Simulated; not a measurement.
Zr$_{2}$O in space group R-3m (No. 166; Zr on 6c, O on 3a) under volume change, r²SCAN (plane waves, PAW), shape and atoms relaxed at each volume.

```json
[
 {"V (Å³/atom)": "14.426", "E − E(relaxed) (meV/atom)": "75.1", "P (GPa)": "18.22"},
 {"V (Å³/atom)": "14.902", "E − E(relaxed) (meV/atom)": "31.7", "P (GPa)": "11.23"},
 {"V (Å³/atom)": "15.378", "E − E(relaxed) (meV/atom)": "7.5", "P (GPa)": "5.20"},
 {"V (Å³/atom)": "15.853", "E − E(relaxed) (meV/atom)": "0.0", "P (GPa)": "0.00"},
 {"V (Å³/atom)": "16.329", "E − E(relaxed) (meV/atom)": "6.8", "P (GPa)": "-4.48"},
 {"V (Å³/atom)": "16.804", "E − E(relaxed) (meV/atom)": "26.0", "P (GPa)": "-8.32"},
 {"V (Å³/atom)": "17.280", "E − E(relaxed) (meV/atom)": "55.6", "P (GPa)": "-11.59"}
]
```

Q: What does a third-order Birch–Murnaghan fit give for V₀, B₀ and B′?

A: V₀ = 15.85 Å³/atom, B₀ = 160 GPa, B′ = 4.0.

The start of the workflow was typed in or built on a structure type; neither database checked (COD, Materials Project) lists it. Its standing as an ambient phase is unchecked. The cell was relaxed with r²SCAN under the symmetry of its start; whether a distortion lowers the energy is not shown. No spin polarisation was allowed. The volume moved by -19 % from the start of the relaxation.

Potentials: the earlier of the program's two PAW sets. The files were generated under PBE; for other functionals the program regenerates the frozen cores, and for LDA and PBEsol the local potential too.
